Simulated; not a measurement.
One crystal and one scan (energy over volume and axial ratio) at two levels, PBE (plane waves to 420 eV, PAW, scalar-relativistic) and PBEsol (plane waves to 420 eV, PAW, scalar-relativistic), each from its own relaxed cell and on its own mesh.

The crystal is TiPbO$_{3}$ (cubic perovskite); volume and axial ratio are varied about the relaxed values (subscript 0).

E stands for the smeared free energy. Spin-orbit coupling is left out, though Pb is heavy. The PAW data are the program's earlier set. This is a high-temperature form of TiPbO3. TiPbO3 is run without spin polarisation. TiPbO3 was relaxed with its symmetry unable to fall. Both scans cover V/V₀ from 0.960 to 1.040 and (c/a)/(c/a)₀ from 0.960 to 1.040.

| quantity | run 1 | run 2 |
|---|---|---|
| Lattice constant a (Å) | 3.967 | 3.920 |
| Shear modulus C′ = (C11 − C12)/2 (fit, atoms clamped) (GPa) | 82 | 96 |

**Question.** Which run is which level?

**Answer.** Run 1 is PBE, run 2 is PBEsol. PBE gives the higher value for: lattice constant a. PBE gives the lower value for: shear modulus C′. Neither level is exact: the differences show how much the result hangs on the functional.

(A scan under strain: stresses follow from slopes of the energy per volume, elastic moduli from its curvatures.)
